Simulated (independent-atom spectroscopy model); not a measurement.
k-ratios are calculated against notional pure-element standards by Monte Carlo with 8000 tracks; absorption is included, secondary fluorescence is not, and H to Be give no line.

Question: At 15 keV and take-off angle 52.5° a compound of density 5.479 g/cm³ gives the k-ratios Nd Lα 0.797, Al Kα 0.0913. It holds only these elements. What is its simplest formula?

Answer: The composition follows by iterating the matrix correction: NdAl, with mass fractions Nd 84.3 %, Al 15.7 %. The matrix corrections, mass fraction over k-ratio, are Nd 1.06, Al 1.73; the escaping fractions of the generated X-rays are Nd 0.96, Al 0.43.

Run: 0.65 s of CPU time on 1 thread of Intel(R) Xeon(R) Processor @ 2.60GHz (shared host), peak memory 0.87 GiB. The time includes the standards where they had not yet been cached.
